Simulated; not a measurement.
Fe3SiTe2:
```xyz
6
Lattice="3.9682 0.0000 0.0000 -1.9841 3.4365 0.0000 0.0000 0.0000 37.0000" Properties=species:S:1:pos:R:3 pbc="T T F"
Fe     0.0000     0.0000    19.7137
Fe     0.0000     0.0000    17.2863
Fe     0.0000     2.2910    18.5000
Si     1.9841     1.1455    18.5000
Te     0.0000     2.2910    21.0749
Te     0.0000     2.2910    15.9251
```
The run is spin-polarised; directions of the spins, atom by atom: ↑ ↑ ↑ 0 0 0.
The layer is periodic in x and y and isolated along z.

Relaxed with PBE. Special points in fractions of this cell's reciprocal vectors: Γ (0.000, 0.000, 0.000); M (0.500, 0.000, 0.000); K (0.333, 0.333, 0.000).

Question: List the band energies nearest the Fermi level at these points for PBE (plane waves, PAW).

Answer: In eV from the Fermi level; about four levels below and three above (degenerate sets whole), none deeper than 8.9 eV; points with the same levels are listed once.

```
k                            below           above
---  -----------------------------  --------------
Γ ↑  -2.20 -2.20 -1.12 -1.12 -1.10  0.23 0.44 0.44
M ↑        -1.59 -1.58 -1.34 -0.79  0.29 1.81 1.94
K ↑        -1.56 -1.50 -0.88 -0.42  0.10 2.07 2.65
Γ ↓        -0.80 -0.80 -0.61 -0.61  0.26 0.74 0.74
M ↓        -1.09 -0.96 -0.79 -0.01  0.11 0.15 0.23
K ↓        -1.51 -0.94 -0.84 -0.39  0.11 0.20 0.38
```

Space group P-6m2 (Fe3GeTe2-type). The layer was typed in or built on a layer type; whether it exists free-standing was not checked. Symmetry was held in the PBE relaxation; its stability against distortions is not shown here. Spin order of the final state: ferromagnetic, not a proven ground state. No Hubbard U is applied. Scalar-relativistic: spin–orbit coupling is off unless named, which matters more the heavier the elements.

Potentials: the later of the program's two PAW sets.
